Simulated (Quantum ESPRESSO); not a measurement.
```
CELL_PARAMETERS angstrom
      5.49707     0.00000     0.00000
      0.00000     5.49707     0.00000
      0.00000     0.00000     5.49707
ATOMIC_POSITIONS crystal
  C  0.00000 0.00000 0.00000
  C  0.50000 0.00000 0.50000
  C  0.50000 0.50000 0.00000
  C  0.00000 0.50000 0.50000
  O  0.12254 0.12254 0.12254
  O  0.87746 0.87746 0.87746
  O  0.37746 0.87746 0.62254
  O  0.62254 0.12254 0.37746
  O  0.62254 0.37746 0.87746
  O  0.37746 0.62254 0.12254
  O  0.87746 0.62254 0.37746
  O  0.12254 0.37746 0.62254
```
Geometry: a computed entry of the Materials Project; it was not checked against measured cells. It is CO2 in Pa-3; whether this form has been observed was not checked. Stability against distortions was not tested.

A lattice sum over point charges, one formal value an element (C +4, O -2), with no Sternheimer factor, costs far less than a self-consistent run. Taken along the main axis of each site's self-consistent tensor, it gives:

| site | V along that axis, point charges (a.u.) |
|---|---|
| C (atoms 1, 2, 3, 4) | -0.712 |
| O (atoms 5, 6, 7, 8, 9, 10, …) | 0.715 |

Problem. How do the values of the PAW reconstruction of the field gradient on a scalar-relativistic PBE ground state (a modified build of Quantum ESPRESSO, JTH datasets) compare?

Solution. 
```tsv
site	Vzz, PAW (a.u.)	PAW over point charges
C	-0.518	0.7
O	0.719	1.0
```
  Cores are frozen. Against all-electron runs on small test molecules, this scheme's |Vzz| missed by +9 % on C, −2 to +6 % on O.
